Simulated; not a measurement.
A run. Input:

Input:
```yaml
crystal:
  lattice:
    - [11.7670368416, -3.3402161269, 0.0]
    - [11.7670368416, 3.3402161269, 0.0]
    - [0.0, 0.0, 7.1495790959]
  atoms:
    - { symbol: Ca, position: [0.7292456657, 0.2707543343, 0.0962801809] }
    - { symbol: Ca, position: [0.2707543343, 0.7292456657, 0.5962801809] }
    - { symbol: Ca, position: [0.4391924109, 0.9362674245, 0.414491489] }
    - { symbol: Ca, position: [0.5608075891, 0.0637325755, 0.914491489] }
    - { symbol: Ca, position: [0.0637325755, 0.5608075891, 0.414491489] }
    - { symbol: Ca, position: [0.9362674245, 0.4391924109, 0.914491489] }
    - { symbol: Zr, position: [0.8487591185, 0.358406605, 0.4944243368] }
    - { symbol: Zr, position: [0.1512408815, 0.641593395, 0.9944243368] }
    - { symbol: Zr, position: [0.641593395, 0.1512408815, 0.4944243368] }
    - { symbol: Zr, position: [0.358406605, 0.8487591185, 0.9944243368] }
    - { symbol: S, position: [0.814483332, 0.9353662918, 0.1981772196] }
    - { symbol: S, position: [0.185516668, 0.0646337082, 0.6981772196] }
    - { symbol: S, position: [0.0646337082, 0.185516668, 0.1981772196] }
    - { symbol: S, position: [0.9353662918, 0.814483332, 0.6981772196] }
    - { symbol: S, position: [0.3571642295, 0.4909546932, 0.3139374869] }
    - { symbol: S, position: [0.6428357705, 0.5090453068, 0.8139374869] }
    - { symbol: S, position: [0.5090453068, 0.6428357705, 0.3139374869] }
    - { symbol: S, position: [0.4909546932, 0.3571642295, 0.8139374869] }
    - { symbol: S, position: [0.1557594866, 0.4347762632, 0.0404778082] }
    - { symbol: S, position: [0.8442405134, 0.5652237368, 0.5404778082] }
    - { symbol: S, position: [0.5652237368, 0.8442405134, 0.0404778082] }
    - { symbol: S, position: [0.4347762632, 0.1557594866, 0.5404778082] }
    - { symbol: S, position: [0.1320335463, 0.8679664537, 0.9722931383] }
    - { symbol: S, position: [0.8679664537, 0.1320335463, 0.4722931383] }
kpoints:
  mp_grid: { grid: [5, 5, 4] }
basis: { xc_grid: 2 }
hamiltonian:
  xc: pbe
  pseudopotentials: { kind: paw }
scf:
  occupations: { method: gaussian, width: 0.01 }
relax:
  f_tol: 0.01
  max_steps: 60
  cell: { stress_tol: 0.008 }
output: { eigenvalues: true }
```

Output (shortened):

```
Pseudopotential: Ca, paw, valence charge 10
Pseudopotential: Zr, paw, valence charge 12
Pseudopotential: S, paw, valence charge 6
Functional definition: PBE
Crystal: 24 atoms, lattice volume = 562.020 Å³
Basis set: ecut = 420 eV, 11027 PW (Γ), exchange–correlation on 180×180×96 points (8 copies of the dense FFT grid, shifted against one another)
Bands: 120, of which v1, the nominal top of the filled ones, is band 96 counted from 1 (95 counted from 0)
Symmetry: 4 space group operations
Space group: Cmc21 (ITA 36), of the structure as read, at distance tolerance 8.3e-5 Å
k-points: 27 of 100 (time reversal used)
SCF iter   1: F=—  HF=-40309.045350 eV  |F-HF|=—  |Δ(HF+E_count)|=         —  Δρ=1.54e-3  dr2=2.02e-2  ethr=1.77e-3  ⟨swp⟩=7.1  Hψ=14454  notcnv=0  defer=226
preconditioner: auto → Resta (q_TF=auto, 2.281 Å⁻¹)
SCF iter   2: F=—  HF=-40309.042605 eV  |F-HF|=—  |Δ(HF+E_count)|=   2.75e-3  Δρ=7.24e-4  dr2=2.44e-3  ethr=1.05e-5  ⟨swp⟩=3.0  Hψ=6587  notcnv=0  defer=485
SCF iter   3: F=—  HF=-40309.043757 eV  |F-HF|=—  |Δ(HF+E_count)|=   1.15e-3  Δρ=2.63e-4  dr2=3.23e-4  ethr=1.27e-6  ⟨swp⟩=2.0  Hψ=3937  notcnv=0  defer=485
SCF iter   4: F=—  HF=-40309.044066 eV  |F-HF|=—  |Δ(HF+E_count)|=   3.08e-4  Δρ=5.13e-5  dr2=2.46e-5  ethr=1.68e-7  ⟨swp⟩=2.0  Hψ=4225  notcnv=0  defer=485
SCF iter   5: F=—  HF=-40309.044209 eV  |F-HF|=—  |Δ(HF+E_count)|=   1.43e-4  Δρ=2.08e-5  dr2=3.63e-6  ethr=1.28e-8  ⟨swp⟩=2.0  Hψ=3894  notcnv=0  defer=485
SCF iter   6: F=—  HF=-40309.044212 eV  |F-HF|=—  |Δ(HF+E_count)|=   2.84e-6  Δρ=5.77e-6  dr2=3.26e-7  ethr=1.89e-9  ⟨swp⟩=2.0  Hψ=3997  notcnv=0  defer=485
SCF iter   7: F=-40309.044212 eV  HF=-40309.044212 eV  |F-HF|=1.16e-8  |Δ(HF+E_count)|=   2.53e-7  Δρ=1.71e-6  dr2=2.56e-8  ethr=5.21e-11  ⟨swp⟩=15.1  Hψ=16944  notcnv=0
SCF 1 converged in 7 iterations: F = -40309.044212 eV  dr2 = 2.56e-8
relax step   1: F+E_penalty+E_count = -40309.04421227 eV  Δ(F+E_penalty+E_count) = +0.000e0 eV  max|allowed force component| = 6.341e-3 eV/Å  Δτ_max = 0.0000 Å  P = -0.001 GPa  Ω = 562.020 Å³  (7 SCF iters, dr2 threshold 1.00e-7 eV, accepted)
Crystal: 24 atoms, lattice volume = 562.020 Å³
iter 1 solved again at ethr=4.70e-8 eV; its pass at ethr=3.10e-3 eV (dr2=9.02e-5 eV) is discarded
SCF iter   1: F=—  HF=-40309.044087 eV  |F-HF|=—  |Δ(HF+E_count)|=         —  Δρ=2.10e-6  dr2=3.28e-8  ethr=4.70e-8  ⟨swp⟩=8.9  Hψ=25511  notcnv=0  defer=8
preconditioner: auto → Resta (q_TF=auto, 2.281 Å⁻¹)
SCF iter   2: F=—  HF=-40309.044212 eV  |F-HF|=—  |Δ(HF+E_count)|=   1.25e-4  Δρ=1.08e-6  dr2=9.31e-9  ethr=1.71e-11  ⟨swp⟩=3.0  Hψ=7064  notcnv=0  defer=4
SCF iter   3: F=—  HF=-40309.044212 eV  |F-HF|=—  |Δ(HF+E_count)|=   7.96e-9  Δρ=5.98e-7  dr2=3.30e-9  ethr=4.85e-12  ⟨swp⟩=2.0  Hψ=3991  notcnv=0  defer=4
SCF iter   4: F=—  HF=-40309.044212 eV  |F-HF|=—  |Δ(HF+E_count)|=   4.79e-9  Δρ=2.21e-7  dr2=4.70e-10  ethr=1.72e-12  ⟨swp⟩=2.0  Hψ=4402  notcnv=0  defer=4
SCF iter   5: F=—  HF=-40309.044212 eV  |F-HF|=—  |Δ(HF+E_count)|=  2.26e-10  Δρ=1.22e-7  dr2=6.29e-11  ethr=1.00e-12  ⟨swp⟩=2.0  Hψ=3509  notcnv=0  defer=4
SCF iter   6: F=-40309.044212 eV  HF=-40309.044212 eV  |F-HF|=0.00e0  |Δ(HF+E_count)|=  3.64e-11  Δρ=3.62e-8  dr2=5.73e-12  ethr=1.00e-12  ⟨swp⟩=7.6  Hψ=15836  notcnv=0
the search or the solves at the SCF's close seem to have found levels that the self-consistency loop had missed (the run counts 1) …
SCF 2 converged in 6 iterations: F = -40309.044212 eV  dr2 = 5.73e-12
relax step   2: F+E_penalty+E_count = -40309.04421228 eV  Δ(F+E_penalty+E_count) = -1.008e-8 eV  max|allowed force component| = 6.339e-3 eV/Å  Δτ_max = 0.0000 Å  P = -0.001 GPa  Ω = 562.020 Å³  stress off target by 4.80e-3 GPa  SCF on the basis re-selected at …
basis re-selected at this cell: Δ(F+E_penalty+E_count) = -1.008e-8 eV, ΔP = +0.000 GPa vs the last step
the relaxation is at rest under the 4 symmetry operations that the run kept from its start: a minimum is not shown …
SCF converged after 6 iterations
Free energy (F): -40309.044212 eV
Harris-Foulkes:  -40309.044212 eV  (|F-HF|=0.00e0)
Internal energy: -40309.044212 eV  (E = F + TS)
E sigma→0 (E₀):  -40309.044212 eV
Fermi energy:    6.995097 eV
--- Per-component energies (eV) ---
  E_band       = -1513.867182
  E_kinetic    = 4501.286307
  E_local      = -9979.496220  (includes V_loc(G=0)·N_el)
  E_nonlocal   = 1086.783443
  E_hartree    = 3340.555072
  E_xc         = -2842.055403
  E_vxc        = -3030.673144  (∫ρ·V_xc dr)
  E_paw        = -25366.820074  (= ΣΔE_a)
  E_vpaw       = -772.877811  (= ΣTr[D̂ρ^β])
  E_aug_tail   = 0.000079  (compensation charges beyond the density's cutoff)
  E_ewald      = -11049.297417
  E_smearing   =  0.000000  (= −TS)
  E_closure    = 0.000000  (closes the sum)
  Σ components = -40309.044212   (vs F -40309.044212, Δ=0.00e0)
  [band-id]    e_kinetic+e_local+e_nonlocal+2·e_hartree+e_vxc+e_vpaw+e_augmentation_tail = -1513.867202   (vs E_band -1513.867182, Δ=-1.98e-5)
--- Forces (eV/Å), atoms counted from 1 ---
  atom   1  Ca     0.00000000    -0.00237806     0.00079008
  atom   2  Ca     0.00000000     0.00237806     0.00079008
  atom   3  Ca    -0.00340545     0.00079866    -0.00122114
  atom   4  Ca     0.00340545    -0.00079866    -0.00122114
  atom   5  Ca     0.00340545     0.00079866    -0.00122114
  atom   6  Ca    -0.00340545    -0.00079866    -0.00122114
  atom   7  Zr    -0.00400670     0.00236629     0.00202792
  atom   8  Zr     0.00400670    -0.00236629     0.00202792
  atom   9  Zr     0.00400670     0.00236629     0.00202792
  atom  10  Zr    -0.00400670    -0.00236629     0.00202792
  atom  11  S     -0.00060796     0.00028989     0.00281991
  atom  12  S      0.00060796    -0.00028989     0.00281991
  atom  13  S      0.00060796     0.00028989     0.00281991
  atom  14  S     -0.00060796    -0.00028989     0.00281991
  atom  15  S     -0.00033688     0.00348991    -0.00633895
  atom  16  S      0.00033688    -0.00348991    -0.00633895
  atom  17  S      0.00033688     0.00348991    -0.00633895
  atom  18  S     -0.00033688    -0.00348991    -0.00633895
  atom  19  S     -0.00341989     0.00007745     0.00195472
  atom  20  S      0.00341989    -0.00007745     0.00195472
  atom  21  S      0.00341989     0.00007745     0.00195472
  atom  22  S     -0.00341989    -0.00007745     0.00195472
  atom  23  S      0.00000000     0.00028590     0.00072384
  atom  24  S      0.00000000    -0.00028590     0.00072384
  max |Σ_I F_I| component: 2.35e-6 eV/Å
--- Stress (GPa, compression-positive) ---
        0.003239       0.000000       0.000000
        0.000000      -0.001374       0.000000
        0.000000       0.000000      -0.004797
  P = ⅓ Tr σ = -0.0010 GPa (-0.010 kbar)
--- Band table (eV; the first three rows and the last of 27) ---
  k-point 0: bands = ["-42.5632", "-42.5631", "-42.5628", "-42.5627", "-33.4948", "-33.4942", "-33.1881", "-33.1869", "-33.1865", "-33.1865", "-20.6265", "-20.6259", "-20.6142", "-20.6139", "-20.6022", "-20.6016", "-20.5881", "-20.5877", "-20.5504", …
  k-point 1: bands = ["-42.5632", "-42.5630", "-42.5628", "-42.5627", "-33.4947", "-33.4943", "-33.1879", "-33.1871", "-33.1865", "-33.1865", "-20.6243", "-20.6237", "-20.6151", "-20.6147", "-20.6011", "-20.6006", "-20.5905", "-20.5902", "-20.5502", …
  k-point 2: bands = ["-42.5630", "-42.5630", "-42.5629", "-42.5629", "-33.4945", "-33.4945", "-33.1875", "-33.1875", "-33.1865", "-33.1865", "-20.6192", "-20.6192", "-20.6187", "-20.6187", "-20.5963", "-20.5963", "-20.5959", "-20.5959", "-20.5498", …
  k-point 26: bands = ["-42.5630", "-42.5630", "-42.5629", "-42.5629", "-33.4945", "-33.4945", "-33.1874", "-33.1874", "-33.1866", "-33.1866", "-20.6203", "-20.6203", "-20.6199", "-20.6199", "-20.5951", "-20.5951", "-20.5947", "-20.5947", "-20.5498", …
--- Relaxed structure (1 steps of the walk, 1 accepted, 1 SCFs on fresh bases) ---
  F+E_penalty+E_count = -40309.04421228 eV   max|allowed force component| = 6.339e-3 eV/Å   (the final SCF, on the basis selected at the relaxed cell)
  cell:  # Å, volume = 562.0205 Å³
    - [11.7670368416, -3.3402161269, 0.0]
    - [11.7670368416, 3.3402161269, 0.0]
    - [0.0, 0.0, 7.1495790959]
  atoms:
    - { symbol: Ca, position: [0.7292456657, 0.27075433429999995, 0.0962801809] }
    - { symbol: Ca, position: [0.27075433429999995, 0.7292456657, 0.5962801809] }
    - { symbol: Ca, position: [0.4391924109, 0.9362674245, 0.414491489] }
    - { symbol: Ca, position: [0.5608075891000001, 0.06373257550000003, 0.9144914889999999] }
    - { symbol: Ca, position: [0.06373257550000003, 0.5608075891000001, 0.414491489] }
    - { symbol: Ca, position: [0.9362674245, 0.4391924109, 0.9144914889999999] }
    - { symbol: Zr, position: [0.8487591185, 0.358406605, 0.4944243367999999] }
    - { symbol: Zr, position: [0.1512408815, 0.6415933950000001, 0.9944243368] }
    - { symbol: Zr, position: [0.6415933950000001, 0.1512408815, 0.4944243367999999] }
    - { symbol: Zr, position: [0.358406605, 0.8487591185, 0.9944243368] }
    - { symbol: S, position: [0.8144833320000001, 0.9353662918, 0.1981772196] }
    - { symbol: S, position: [0.185516668, 0.06463370820000001, 0.6981772196] }
    - { symbol: S, position: [0.06463370820000001, 0.185516668, 0.1981772196] }
    - { symbol: S, position: [0.9353662918, 0.8144833320000001, 0.6981772196] }
    - { symbol: S, position: [0.3571642295, 0.4909546932, 0.3139374869] }
    - { symbol: S, position: [0.6428357705000001, 0.5090453068, 0.8139374869] }
    - { symbol: S, position: [0.5090453068, 0.6428357705000001, 0.3139374869] }
    - { symbol: S, position: [0.4909546932, 0.3571642295, 0.8139374869] }
    - { symbol: S, position: [0.15575948659999997, 0.43477626320000007, 0.0404778082] }
    - { symbol: S, position: [0.8442405134, 0.5652237367999999, 0.5404778082] }
    - { symbol: S, position: [0.5652237367999999, 0.8442405134, 0.0404778082] }
    - { symbol: S, position: [0.43477626320000007, 0.15575948659999997, 0.5404778082] }
    - { symbol: S, position: [0.13203354629999992, 0.8679664537, 0.9722931383] }
    - { symbol: S, position: [0.8679664537, 0.13203354629999992, 0.4722931383] }
```

Cost: very roughly 7 core-minutes on shared cores.

Space group Cmc2_1. The start of the workflow was typed in or built on a structure type; neither database checked (COD, Materials Project) lists it. Whether it is the stable phase at ambient conditions was not checked. The PBE relaxation kept the symmetry of its start; its stability against distortions is not shown here. The run is not spin-polarised. Scalar-relativistic: spin–orbit coupling is off unless named, which matters more the heavier the elements.

Potentials: the later of the program's two PAW sets.

The program is a plane-wave DFT code.
